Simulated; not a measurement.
Computed with DFT PBE, scalar-relativistic, plane waves, PAW. Settings: cutoff 420 eV, Γ-centred meshes spaced at most about 0.3 Å⁻¹, and about 0.25 Å⁻¹ or finer for metals (2π included), Gaussian smearing. Spin is collinear.

These are static total energies at zero pressure.

Two relaxed structures of TiCl₂F:

1. (parallel moments up to 0.7 μB)

```
Ti Cl F
1.0
    -1.71847    1.96732    6.99432
     1.71847   -1.96732    6.99432
     1.71847    1.96732   -6.99432
Ti Cl F
1 2 1
Direct
  0.00000 0.00000 0.00000
  0.87731 0.37731 0.50000
  0.12269 0.62269 0.50000
  0.50000 0.00000 0.50000
```

2. (parallel moments up to 0.7 μB)

```
Ti Cl F
1.0
     2.97471   -4.82816    0.00000
     2.97471    4.82816    0.00000
    -1.87160    0.00000    6.87058
Ti Cl F
2 4 2
Direct
  0.16794 0.83206 0.00000
  0.83206 0.16794 0.00000
  0.56846 0.91651 0.21737
  0.43154 0.08349 0.78263
  0.91651 0.56846 0.21737
  0.08349 0.43154 0.78263
  0.82724 0.82724 0.86593
  0.17276 0.17276 0.13407
```

Problem. Which form is favoured at zero pressure, and by what margin per atom?

Solution. Cell 1 is lower, by 50 meV/atom. Cell 1 has space group Immm (No. 71), 23.6 Å³/atom and no gap on its mesh; cell 2 has space group C2/m (No. 12), 24.7 Å³/atom and a gap of 0.16 eV. In cell 1, around Ti lie 2 F at 1.97 Å and 4 Cl at 2.43 Å; around Cl lie 2 Ti at 2.43 Å; around F lie 2 Ti at 1.97 Å. In cell 2, around Ti lie 2 F at 2.02 Å and 4 Cl at 2.37–2.45 Å; Cl is surrounded by 2 Ti at 2.37–2.45 Å; around F lie 2 Ti at 2.02 Å and 1 F at 2.41 Å. Both come from invented guesses.

No dispersion correction is applied, so the spacing and binding between layers, chains or molecules are poorly described (Immm, C2/m), and this can change margins and order among such cells. Kohn–Sham gaps at this level usually fall short of measured ones. In such compounds of Ti a zero gap at this level may well be an artefact, since no Hubbard U is applied. The magnetic state reached may not be the lowest. Cells relaxed within their symmetry can be saddle points. Some structure types and database cells were kept out of the candidates from the start, so a known form may be missing.
